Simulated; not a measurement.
A slice through hypothetical YSi (rock salt). The slice is one period of a {100} plane (indices of the conventional cell) through atoms, with edges u (4.06 Å) and v (4.06 Å, at 90° to u); positions are given as fractions (u, v).

Method: PBEsol (plane waves to 420 eV, PAW, scalar-relativistic). k mesh 14×14×14. These are valence fields of a PAW run, semicore shells included where kept as valence: close to a nucleus they are smooth pseudo fields. YSi is run without spin polarisation. YSi was placed on the rocksalt prototype; in this space group it isn't among the measured cells at hand, so it is a hypothetical phase, unless it forms under other conditions. YSi was relaxed with its symmetry unable to fall.

```
|999987532222222223578999|
|999986532222222223568999|
|999876433222222233467899|
|888765433333333333456788|
|776654433344444333445667|
|555444344444444444344455|
|333333444455555444433333|
|222333445555555554433322|
|222233445544444554433222|
|222234455443334455443222|
|222234455432123455443222|
|222234455431013455443222|
|222234455432123455443222|
|222234455443334455443222|
|222233445544444554433222|
|222333445555555554433322|
|333333444455555444433333|
|555444344444444444344455|
|776654433344444333445667|
|888765433333333333456788|
|999876433222222233467899|
|999986532222222223568999|
|999987532222222223578999|
|999987532222222223578999|
```
Scale: ten equal steps from -1.43 (start of '0') to 0.57 (end of '9'), in the order '0123456789'. Values: log₁₀ of the valence density in e/Å³. The map has 24 points along u (one character each, u = 0 at the left) and 24 along v (v = 0 in the bottom row). The scale is logarithmic, as a density can span decades between atoms and voids.

### Question
Locate and name the atoms in the plane.

### Answer
Si at (0.50, 0.50); Y at (0.00, 0.00).
